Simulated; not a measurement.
Relaxed SiS₂ (space group I-42d):

```xyz
6
Lattice="-2.7512 2.7512 4.3018 2.7512 -2.7512 4.3018 2.7512 2.7512 -4.3018" Properties=species:S:1:pos:R:3 pbc="T T T"
Si     0.0000     2.7512     2.1509
Si     0.0000     0.0000     0.0000
S      1.3756     1.2391    -1.0755
S      1.2391     4.1268     1.0755
S      1.3756     1.5121     3.2264
S      1.5121    -1.3756     5.3773
```

The numbers are results of PBEsol (plane waves to 420 eV, PAW, scalar-relativistic), not measurements. k mesh 7×7×7 (Γ-centred), Fermi-Dirac smearing 0.05 eV. SiS2 was relaxed with its symmetry unable to fall. This is one of several known forms of SiS2; the measured ambient cells at hand have space group No. 72.

One atom of the cell was then moved (with its periodic images), all else fixed, and the forces (eV/Å) came out as:

```tsv
atom	Fx	Fy	Fz
Si1	0.141	-0.347	0.011
Si2	-2.453	-2.346	2.094
S3	3.028	3.122	-2.382
S4	-0.316	-0.180	0.305
S5	-0.379	-0.127	0.032
S6	-0.021	-0.123	-0.060
```

Q: Which atom was moved, and by which vector (Å)?

A: S3, by (-0.18, -0.18, 0.00), 0.26 Å in all.

(A displaced cell: forces are minus the slopes of the energy, force constants its curvatures, and phonons follow from these.)
